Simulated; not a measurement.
In PBE in a plane-wave PAW code, CoW in the orthorhombic phase (Cmcm; W on 4c, Co on 4c) relaxes to a = 2.683 Å, b = 9.641 Å, c = 4.088 Å. Against the elements it lies at 98 meV/atom, with no fitted shifts.

Electronic character: metallic (no gap). The magnetic state found is non-magnetic (starting moments vanished).

The start of the workflow was typed in or built on a structure type; neither database checked (COD, Materials Project) lists it. Its standing as an ambient phase is unchecked. The PBE relaxation kept the symmetry of its start; whether a distortion lowers the energy is not shown. The workflow began spin-polarised and lost its moments. Axis ratios of metals converge slowly with the k-mesh, so a and c are less sure than the volume. The references are the lowest solids computed at this level, not always the standard phases. Spin–orbit coupling is left out wherever it is not named.

Potentials: the later of the program's two PAW sets.
